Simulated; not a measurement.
Input:

Input:
```yaml
crystal:
  lattice:
    - [-3.2931651035, 3.2931651035, 5.9416580512]
    - [3.2931651035, -3.2931651035, 5.9416580512]
    - [3.2931651035, 3.2931651035, -5.9416580512]
  atoms:
    - { symbol: Nb, position: [0.0176750206, 0.1848190091, 0.5] }
    - { symbol: Nb, position: [0.9823249794, 0.8151809909, 0.5] }
    - { symbol: Nb, position: [0.1848190091, 0.6848190091, 0.1671439886] }
    - { symbol: Nb, position: [0.8151809909, 0.3151809909, 0.8328560114] }
    - { symbol: Nb, position: [0.6848190091, 0.5176750206, 0.5] }
    - { symbol: Nb, position: [0.3151809909, 0.4823249794, 0.5] }
    - { symbol: Nb, position: [0.5176750206, 0.0176750206, 0.8328560114] }
    - { symbol: Nb, position: [0.4823249794, 0.9823249794, 0.1671439886] }
    - { symbol: Nb, position: [0.5, 0.5, 0.0] }
    - { symbol: Nb, position: [0.0, 0.0, 0.0] }
    - { symbol: Si, position: [0.1286477135, 0.6286477135, 0.757295427] }
    - { symbol: Si, position: [0.8713522865, 0.3713522865, 0.242704573] }
    - { symbol: Si, position: [0.6286477135, 0.8713522865, 0.5] }
    - { symbol: Si, position: [0.3713522865, 0.1286477135, 0.5] }
    - { symbol: Si, position: [0.75, 0.75, 0.0] }
    - { symbol: Si, position: [0.25, 0.25, 0.0] }
kpoints:
  mp_grid: { grid: [9, 9, 9] }
hamiltonian:
  xc: r2scan
  pseudopotentials: { paw: { folder: ./paw }, kind: paw }
scf:
  occupations: { method: gaussian, width: 0.05 }
relax:
  f_tol: 0.01
  max_steps: 60
  cell: { stress_tol: 0.015 }
output: { eigenvalues: true }
```

Output (shortened):

```
Pseudopotential: Nb, paw, valence charge 13
Pseudopotential: Si, paw, valence charge 4
Functional definition: r2SCAN
Crystal: 16 atoms, lattice volume = 257.748 Å³
Basis set: ecut = 500 eV, 6501 PW (Γ), exchange–correlation on 240×240×240 points (64 copies of the dense FFT grid, shifted against one another)
Bands: 93, of which v1, the nominal top of the filled ones, is band 77 counted from 1 (76 counted from 0)
Symmetry: 16 space group operations
Space group: I4/mcm (ITA 140), of the structure as read, at distance tolerance 6.4e-5 Å
k-points: 75 of 729
SCF 1 converged in 9 iterations: F = -49482.758424 eV  dr2 = 6.16e-9
relax step   1: F+E_penalty+E_count = -49482.75842421 eV  Δ(F+E_penalty+E_count) = +0.000e0 eV  max|allowed force component| = 7.226e-3 eV/Å  Δτ_max = 0.0000 Å  P = -0.004 GPa  Ω = 257.748 Å³  (9 SCF iters, dr2 threshold 1.00e-7 eV, accepted)
Crystal: 16 atoms, lattice volume = 257.827 Å³
Basis set: ecut = 500 eV, 6525 PW (Γ), exchange–correlation on 240×240×240 points (64 copies of the dense FFT grid, shifted against one another)
SCF 2 converged in 7 iterations: F = -49482.758311 eV  dr2 = 1.82e-9
relax step   2: F+E_penalty+E_count = -49482.75831129 eV  Δ(F+E_penalty+E_count) = +1.129e-4 eV  max|allowed force component| = 1.244e-2 eV/Å  Δτ_max = 0.0026 Å  P = -0.049 GPa  Ω = 257.827 Å³  energy of the carried Pulay correction = -3.553e-5 eV  (7 SCF …
Crystal: 16 atoms, lattice volume = 257.748 Å³
SCF 3 converged in 9 iterations: F = -49482.758481 eV  dr2 = 2.74e-12
relax step   3: F+E_penalty+E_count = -49482.75848121 eV  Δ(F+E_penalty+E_count) = -5.700e-5 eV  max|allowed force component| = 1.854e-3 eV/Å  Δτ_max = 0.0010 Å  P = +0.002 GPa  Ω = 257.748 Å³  energy of the carried Pulay correction = -6.992e-7 eV  (9 SCF iters, accepted)
Crystal: 16 atoms, lattice volume = 257.748 Å³
SCF 4 converged in 5 iterations: F = -49482.758487 eV  dr2 = 2.78e-12
relax step   4: F+E_penalty+E_count = -49482.75848701 eV  Δ(F+E_penalty+E_count) = -5.801e-6 eV  max|allowed force component| = 1.854e-3 eV/Å  Δτ_max = 0.0000 Å  P = +0.002 GPa  Ω = 257.748 Å³  stress off target by 1.17e-2 GPa  SCF on the basis re-selected at …
SCF converged after 5 iterations
Stability not checked: this state was not tested for a lower state beside it, because too few of the mixer's solves of this state at the end of the SCF gave a …
Free energy (F): -49482.758487 eV
Harris-Foulkes:  -49482.758487 eV  (|F-HF|=0.00e0)
Internal energy: -49482.750393 eV  (E = F + TS)
E sigma→0 (E₀):  -49482.754440 eV
Entropy (-TS):   -0.008094 eV (-0.506 meV/atom)
Fermi energy:    16.359995 eV
--- Per-component energies (eV) ---
  E_band       = -835.056745
  E_kinetic    = 3977.463885
  E_local      = -7446.097745  (includes V_loc(G=0)·N_el)
  E_nonlocal   = 1069.457714
  E_hartree    = 2578.472855
  E_xc         = -1922.493642
  E_vxc        = -2541.673129  (∫ρ·V_xc dr)
  E_paw        = -34102.390034  (= ΣΔE_a)
  E_vpaw       = -1202.773380  (= ΣTr[D̂ρ^β])
  E_aug_tail   = 0.000309  (compensation charges beyond the density's cutoff)
  E_vtau       = 151.619917  (kinetic-family band-sum trace: ∫τ·v_τ [+ j·A + Jᵃ·Aᵃ] dr)
  E_ewald      = -13634.780834
  E_core_change = -2.382901  (= ΣΔE_core)
  E_smearing   = -0.008094  (= −TS)
  E_closure    =  0.000000  (closes the sum)
  Σ components = -49482.758487   (vs F -49482.758487, Δ=0.00e0)
--- Forces (eV/Å), atoms counted from 1 ---
  atom   1  Nb     0.00051788    -0.00051788     0.00185446
  atom   2  Nb    -0.00051788     0.00051788    -0.00185446
  atom   3  Nb     0.00051788     0.00051788     0.00185446
  atom   4  Nb    -0.00051788    -0.00051788    -0.00185446
  atom   5  Nb    -0.00051788     0.00051788     0.00185446
  atom   6  Nb     0.00051788    -0.00051788    -0.00185446
  atom   7  Nb    -0.00051788    -0.00051788     0.00185446
  atom   8  Nb     0.00051788     0.00051788    -0.00185446
  atom   9  Nb     0.00000000     0.00000000     0.00000000
  atom  10  Nb     0.00000000     0.00000000     0.00000000
  atom  11  Si    -0.00057927    -0.00057927     0.00000000
  atom  12  Si     0.00057927     0.00057927     0.00000000
  atom  13  Si     0.00057927    -0.00057927     0.00000000
  atom  14  Si    -0.00057927     0.00057927     0.00000000
  atom  15  Si     0.00000000     0.00000000     0.00000000
  atom  16  Si     0.00000000     0.00000000     0.00000000
  max |Σ_I F_I| component: 7.16e-18 eV/Å
--- Stress (GPa, compression-positive) ---
       -0.003599       0.000000       0.000000
        0.000000      -0.003599       0.000000
        0.000000       0.000000       0.011718
  P = ⅓ Tr σ = 0.0015 GPa (0.015 kbar)
--- Band table (eV; the first three rows and the last of 75) ---
  k-point 0: bands = ["-40.5131", "-40.4485", "-40.4442", "-40.4442", "-40.4117", "-40.4104", "-40.3933", "-40.3933", "-40.2892", "-40.2715", "-16.1911", "-16.1684", "-16.1640", "-16.1518", "-16.1518", "-16.0323", "-16.0184", "-16.0184", "-15.9712", …
  k-point 1: bands = ["-40.5101", "-40.4487", "-40.4486", "-40.4442", "-40.4106", "-40.4071", "-40.3955", "-40.3954", "-40.2870", "-40.2722", "-16.1915", "-16.1850", "-16.1531", "-16.1431", "-16.1166", "-16.0540", "-16.0177", "-16.0094", "-15.9926", …
  k-point 2: bands = ["-40.5017", "-40.4571", "-40.4497", "-40.4442", "-40.4099", "-40.4010", "-40.4007", "-40.3992", "-40.2818", "-40.2740", "-16.2068", "-16.1646", "-16.1225", "-16.1200", "-16.0880", "-16.0868", "-16.0155", "-16.0125", "-16.0100", …
  k-point 74: bands = ["-40.4892", "-40.4523", "-40.4495", "-40.4435", "-40.4403", "-40.4151", "-40.3888", "-40.3885", "-40.2885", "-40.2635", "-16.1796", "-16.1720", "-16.1407", "-16.1074", "-16.0955", "-16.0639", "-16.0624", "-16.0208", "-15.9879", …
--- Relaxed structure (3 steps of the walk, 2 accepted, 1 SCFs on fresh bases) ---
  F+E_penalty+E_count = -49482.75848701 eV   max|allowed force component| = 1.854e-3 eV/Å   (the final SCF, on the basis selected at the relaxed cell)
  cell:  # Å, volume = 257.7476 Å³
    - [-3.293578043756002, 3.293578043756002, 5.940168201186725]
    - [3.293578043756002, -3.293578043756002, 5.940168201186725]
    - [3.293578043756002, 3.293578043756002, -5.940168201186725]
  atoms:
    - { symbol: Nb, position: [0.017802886490789704, 0.18476439671641465, 0.5] }
    - { symbol: Nb, position: [0.9821971135092102, 0.8152356032835855, 0.5] }
    - { symbol: Nb, position: [0.18476439671641456, 0.6847643967164145, 0.16696151022562497] }
    - { symbol: Nb, position: [0.8152356032835856, 0.31523560328358546, 0.8330384897743751] }
    - { symbol: Nb, position: [0.6847643967164145, 0.5178028864907895, 0.5] }
    - { symbol: Nb, position: [0.31523560328358546, 0.4821971135092104, 0.5] }
    - { symbol: Nb, position: [0.5178028864907898, 0.017802886490789704, 0.8330384897743752] }
    - { symbol: Nb, position: [0.48219711350921013, 0.9821971135092101, 0.16696151022562497] }
    - { symbol: Nb, position: [0.4999999999999999, 0.4999999999999999, 0.0] }
    - { symbol: Nb, position: [0.0, 0.0, 0.0] }
    - { symbol: Si, position: [0.1286228058080467, 0.6286228058080466, 0.7572456116160932] }
    - { symbol: Si, position: [0.8713771941919531, 0.37137719419195314, 0.24275438838390676] }
    - { symbol: Si, position: [0.6286228058080465, 0.8713771941919531, 0.5] }
    - { symbol: Si, position: [0.37137719419195336, 0.12862280580804664, 0.5] }
    - { symbol: Si, position: [0.7499999999999998, 0.7499999999999998, 0.0] }
    - { symbol: Si, position: [0.24999999999999994, 0.24999999999999994, 0.0] }
```

Cost: around 26 core-minutes (rough) on shared cores.

The first step of the workflow began from a Materials Project structure, measured or hypothetical; the Crystallography Open Database files this formula in space group No. 140, but the cells were not matched. Whether it is the stable phase at ambient conditions was not checked. The cell was relaxed with r²SCAN under the symmetry of its start; whether a distortion lowers the energy is not shown. No spin polarisation was allowed. Scalar-relativistic: spin–orbit coupling is off unless named, which matters more the heavier the elements.

Potentials: the earlier of the program's two PAW sets. The files were generated under PBE; for other functionals the program regenerates the frozen cores, and for LDA and PBEsol the local potential too.

The program is a plane-wave DFT code.
